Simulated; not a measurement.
Input file for the program:

Input:
```yaml
crystal:
  lattice:
    - [0.0, 2.5644562864, 2.5644562864]
    - [2.5644562864, 0.0, 2.5644562864]
    - [2.5644562864, 2.5644562864, 0.0]
  atoms:
    - { symbol: Se, position: [0.25, 0.25, 0.25] }
    - { symbol: Be, position: [0.0, 0.0, 0.0] }
kpoints:
  mp_grid: { grid: [9, 9, 9] }
basis: { xc_grid: 2 }
hamiltonian:
  xc: pbesol
  pseudopotentials: { kind: paw }
scf:
  occupations: { method: gaussian, width: 0.01 }
relax:
  f_tol: 0.002
  max_steps: 60
  cell: { stress_tol: 0.015 }
output: { eigenvalues: true }
```

Output (shortened):

```
Pseudopotential: Se, paw, valence charge 16
Pseudopotential: Be, paw, valence charge 2
Functional definition: PBEsol
Crystal: 2 atoms, lattice volume = 33.730 Å³
Basis set: ecut = 420 eV, 645 PW (Γ), exchange–correlation on 50×50×50 points (8 copies of the dense FFT grid, shifted against one another)
Bands: 13, of which v1, the nominal top of the filled ones, is band 9 counted from 1 (8 counted from 0)
Symmetry: 24 space group operations
Space group: F-43m (ITA 216), of the structure as read, at distance tolerance 3.2e-5 Å
k-points: 35 of 729 (time reversal used)
SCF iter   1: F=—  HF=-5516.162899 eV  |F-HF|=—  |Δ(HF+E_count)|=         —  Δρ=2.01e-3  dr2=1.90e-3  ethr=1.77e-3  ⟨swp⟩=6.4  Hψ=2827  notcnv=0
preconditioner: auto → none
SCF iter   2: F=—  HF=-5516.162140 eV  |F-HF|=—  |Δ(HF+E_count)|=   7.59e-4  Δρ=8.18e-4  dr2=2.82e-4  ethr=1.06e-5  ⟨swp⟩=2.9  Hψ=1159  notcnv=0
SCF iter   3: F=—  HF=-5516.162142 eV  |F-HF|=—  |Δ(HF+E_count)|=   1.82e-6  Δρ=3.25e-4  dr2=3.23e-5  ethr=1.57e-6  ⟨swp⟩=3.0  Hψ=910  notcnv=0
SCF iter   4: F=—  HF=-5516.162154 eV  |F-HF|=—  |Δ(HF+E_count)|=   1.25e-5  Δρ=1.12e-4  dr2=2.21e-6  ethr=1.80e-7  ⟨swp⟩=2.8  Hψ=759  notcnv=0
SCF iter   5: F=—  HF=-5516.162156 eV  |F-HF|=—  |Δ(HF+E_count)|=   1.42e-6  Δρ=1.63e-5  dr2=1.06e-7  ethr=1.23e-8  ⟨swp⟩=2.2  Hψ=550  notcnv=0
SCF iter   6: F=-5516.162156 eV  HF=-5516.162156 eV  |F-HF|=2.35e-10  |Δ(HF+E_count)|=   2.48e-9  Δρ=9.31e-7  dr2=1.34e-10  ethr=5.56e-10  ⟨swp⟩=4.1  Hψ=1447  notcnv=0
SCF 1 converged in 6 iterations: F = -5516.162156 eV  dr2 = 1.34e-10
relax step   1: F+E_penalty+E_count = -5516.16215590 eV  Δ(F+E_penalty+E_count) = +0.000e0 eV  max|allowed force component| = 1.723e-16 eV/Å  Δτ_max = 0.0000 Å  P = -0.002 GPa  Ω = 33.730 Å³  (6 SCF iters, dr2 threshold 1.00e-7 eV, accepted)
Crystal: 2 atoms, lattice volume = 33.730 Å³
iter 1 solved again at ethr=4.09e-7 eV; its pass at ethr=3.10e-3 eV (dr2=7.36e-5 eV) is discarded
SCF iter   1: F=—  HF=-5516.162131 eV  |F-HF|=—  |Δ(HF+E_count)|=         —  Δρ=1.01e-6  dr2=1.93e-10  ethr=4.09e-7  ⟨swp⟩=2.0  Hψ=3883  notcnv=0
preconditioner: auto → none
SCF iter   2: F=—  HF=-5516.162156 eV  |F-HF|=—  |Δ(HF+E_count)|=   2.47e-5  Δρ=6.50e-7  dr2=9.72e-11  ethr=1.07e-12  ⟨swp⟩=3.1  Hψ=1005  notcnv=0
SCF iter   3: F=—  HF=-5516.162156 eV  |F-HF|=—  |Δ(HF+E_count)|=  3.09e-11  Δρ=3.47e-7  dr2=2.08e-11  ethr=1.00e-12  ⟨swp⟩=1.0  Hψ=455  notcnv=0
SCF iter   4: F=-5516.162156 eV  HF=-5516.162156 eV  |F-HF|=1.82e-12  |Δ(HF+E_count)|=  3.27e-11  Δρ=4.28e-8  dr2=4.29e-13  ethr=1.00e-12  ⟨swp⟩=4.0  Hψ=1885  notcnv=0
SCF 2 converged in 4 iterations: F = -5516.162156 eV  dr2 = 4.29e-13
relax step   2: F+E_penalty+E_count = -5516.16215590 eV  Δ(F+E_penalty+E_count) = -1.455e-11 eV  max|allowed force component| = 1.717e-16 eV/Å  Δτ_max = 0.0000 Å  P = -0.002 GPa  Ω = 33.730 Å³  stress off target by 2.36e-3 GPa  SCF on the basis re-selected at …
basis re-selected at this cell: Δ(F+E_penalty+E_count) = -1.455e-11 eV, ΔP = +0.000 GPa vs the last step
the relaxation is at rest under the 24 symmetry operations that the run kept from its start: a minimum is not shown …
SCF converged after 4 iterations
Stability not checked: this state was not tested for a lower state beside it, because too few of the mixer's solves of this state at the end of the SCF gave a …
Free energy (F): -5516.162156 eV
Harris-Foulkes:  -5516.162156 eV  (|F-HF|=1.82e-12)
Internal energy: -5516.162156 eV  (E = F + TS)
E sigma→0 (E₀):  -5516.162156 eV
Fermi energy:    8.282436 eV
--- Per-component energies (eV) ---
  E_band       = -383.869960
  E_kinetic    = 139.419677
  E_local      = -2516.486801  (includes V_loc(G=0)·N_el)
  E_nonlocal   = -588.895503
  E_hartree    = 1241.941429
  E_xc         = -123.174936
  E_vxc        = -119.272787  (∫ρ·V_xc dr)
  E_paw        = -1924.550396  (= ΣΔE_a)
  E_vpaw       = 217.483179  (= ΣTr[D̂ρ^β])
  E_aug_tail   = -0.000562  (compensation charges beyond the density's cutoff)
  E_ewald      = -1745.433046
  E_core_change = 1.017982  (= ΣΔE_core)
  E_smearing   =  0.000000  (= −TS)
  E_closure    = 0.000000  (closes the sum)
  Σ components = -5516.162156   (vs F -5516.162156, Δ=0.00e0)
  [band-id]    e_kinetic+e_local+e_nonlocal+2·e_hartree+e_vxc+e_vpaw+e_augmentation_tail = -383.869937   (vs E_band -383.869960, Δ=2.30e-5)
--- Forces (eV/Å), atoms counted from 1 ---
  atom   1  Se     0.00000000     0.00000000     0.00000000
  atom   2  Be     0.00000000     0.00000000     0.00000000
  max |Σ_I F_I| component: 3.23e-16 eV/Å
--- Stress (GPa, compression-positive) ---
       -0.002365       0.000000       0.000000
        0.000000      -0.002365       0.000000
        0.000000       0.000000      -0.002365
  P = ⅓ Tr σ = -0.0024 GPa (-0.024 kbar)
--- Band table (eV; the first three rows and the last of 35) ---
  k-point 0: bands = ["-39.7368", "-39.7368", "-39.7368", "-39.7302", "-39.7302", "-6.8792", "7.0080", "7.0080", "7.0080", "11.2923", "11.9977", "11.9977", "11.9977"]
  k-point 1: bands = ["-39.7367", "-39.7367", "-39.7367", "-39.7302", "-39.7302", "-6.7555", "5.8947", "6.8340", "6.8340", "11.5132", "12.2861", "12.2861", "12.9091"]
  k-point 2: bands = ["-39.7365", "-39.7364", "-39.7364", "-39.7301", "-39.7301", "-6.4101", "3.9996", "6.4661", "6.4661", "11.4656", "12.8067", "12.8067", "14.8577"]
  k-point 34: bands = ["-39.7362", "-39.7359", "-39.7351", "-39.7304", "-39.7298", "-5.0455", "2.4306", "3.1693", "3.9378", "12.7328", "13.6991", "14.3236", "16.0249"]
--- Relaxed structure (1 steps of the walk, 1 accepted, 1 SCFs on fresh bases) ---
  F+E_penalty+E_count = -5516.16215590 eV   max|allowed force component| = 1.717e-16 eV/Å   (the final SCF, on the basis selected at the relaxed cell)
  cell:  # Å, volume = 33.7300 Å³
    - [0.0, 2.5644562864, 2.5644562864]
    - [2.5644562864, 0.0, 2.5644562864]
    - [2.5644562864, 2.5644562864, 0.0]
  atoms:
    - { symbol: Se, position: [0.25, 0.25, 0.25] }
    - { symbol: Be, position: [0.0, 0.0, 0.0] }
```

Cost: very roughly 3 core-seconds on shared cores.

The PBEsol relaxation kept the symmetry of its start. Spin–orbit coupling is left out wherever it is not named.

Potentials: the later of the program's two PAW sets.

The program is a plane-wave DFT code.
